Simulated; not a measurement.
EuMn3 (AuCu3-type structure)

Level of theory: DFT, PBE+U (U_eff = 6 eV on Eu 4f), scalar-relativistic, collinear spin; plane waves to 420 eV with PAW datasets, Γ-centred 8×8×8 mesh, 0.05 eV Gaussian smearing; PAW files: the program's generated set soft_2.

Space group Pm-3m (No. 221). a = 4.199 Å, b = 4.199 Å, c = 4.199 Å, α = 90.00°, β = 90.00°, γ = 90.00°
| atom | site | symmetry | x | y | z |
| --- | --- | --- | --- | --- | --- |
| Eu | 1a | m-3m | 0.0000 | 0.0000 | 0.0000 |
| Mn | 3c | 4/mm.m | 0.0000 | 0.5000 | 0.5000 |

The cell came from substitution into a structure type; no database entry of this phase was matched, which doesn't show that none exists.

Magnetic state: ferrimagnetic, site spin moments Eu 6.84; Mn -3.54 μB.

The cell above was scaled in volume, its shape and atoms being fixed by the lattice's symmetry. Energies are counted from the cell above.

The cell is relaxed to zero pressure at this level.

```csv
V (Å³/atom),ΔE (meV/atom),P from the stress (GPa)
17.494,10.30,3.42
17.772,5.24,2.39
18.142,1.24,1.09
18.512,0.00,-0.03
18.882,1.33,-1.11
19.253,5.02,-2.07
19.808,14.55,-3.43
20.363,28.60,-4.62
```

Problem. Do the energies and the pressures agree? Compare −ΔE/ΔV between neighbouring points (1 meV/Å³ = 0.1602 GPa) with the mean of their pressures.

Solution. 
| interval (Å³/atom) | −ΔE/ΔV (GPa) | mean P (GPa) |
| --- | --- | --- |
| 17.49 to 17.77 | 2.9 | 2.9 |
| 17.77 to 18.14 | 1.7 | 1.7 |
| 18.14 to 18.51 | 0.5 | 0.5 |
| 18.51 to 18.88 | -0.6 | -0.6 |
| 18.88 to 19.25 | -1.6 | -1.6 |
| 19.25 to 19.81 | -2.7 | -2.7 |
| 19.81 to 20.36 | -4.1 | -4.0 |
They differ by 0.03 GPa at most.

Problem. What do the two routes give for V0, B0 and B0′?

Solution. A third-order Birch–Murnaghan fit of the energies: V0 = 18.50 Å³/atom, B0 = 56 GPa, B0′ = 3.0. A polynomial of P in ln V, with B = −dP/d ln V at P = 0: V0 = 18.50 Å³/atom, B0 = 55 GPa, B0′ = 3.4. B0′ isn't converged to its last digit.

The largest spin moment goes from 6.80 to 6.92 μB along the curve.

B0·V0 = 55.7 GPa × 18.50 Å³ = 6.43 eV/atom sets the scale: near the minimum ΔE ≈ ½ B0 V0 x², with x = V/V0 − 1, and a pressure of 0.6 GPa squeezes the volume by about 1 %. At the ends of the curve: x = −5.5 % predicts 9.6 meV/atom and the run gives 10.3; x = +10.1 % predicts 32.5 meV/atom and the run gives 28.6. The lopsidedness is anharmonic: atoms resist being pushed together more than being pulled apart.

The moment grows with the volume: wider spacing narrows the bands, and exchange then polarises them more fully.

Open d and f shells can converge to several self-consistent states; this is the one that the run reached. For elements this heavy, spin–orbit coupling would shift levels and gaps; it isn't included here. Site moments are of spin, integrated over atomic spheres.

Cost: 8 of the runs behind this (inputs of 4 atoms) took 18 to 51 s of wall time each (median 19 s), on 2 threads of Arm Neoverse V2. Launch command: `dft run input.yaml --threads 2 --pin off --max-ram 2662MiB --backend cpu --events-out ev --progress --plain --runs-dir out`. The hosts were shared, and the program was a development build.
